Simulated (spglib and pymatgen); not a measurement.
```
CELL_PARAMETERS angstrom
      3.98858     0.00000     0.00000
      0.00000     3.98858     0.00000
      0.00000     0.00000     3.98858
ATOMIC_POSITIONS crystal
  Ba 0.00000 0.00000 0.00000
  Li 0.50000 0.50000 0.50000
  F  0.00000 0.50000 0.50000
  F  0.50000 0.00000 0.50000
  F  0.50000 0.50000 0.00000
```

Problem. Reduce this cell to its standard setting and name the space group.

Solution. Cubic, point group m-3m, Pearson symbol cP5, cubic perovskite structure; the primitive cell holds 5 atoms. Sites, in one of the equivalent choices of origin:

Space group Pm-3m (No. 221); a = 3.9886 Å, b = 3.9886 Å, c = 3.9886 Å, α = 90.00°, β = 90.00°, γ = 90.00°

```
atom  site  symmetry       x       y       z
----  ----  --------  ------  ------  ------
Ba      1a      m-3m  0.0000  0.0000  0.0000
Li      1b      m-3m  0.5000  0.5000  0.5000
F       3c    4/mm.m  0.0000  0.5000  0.5000
```

The structure is the DFT-relaxed one (GGA, GGA+U or r2SCAN) of Materials Project entry mp-10250. (spglib and pymatgen; tolerance 0.01 Å.)
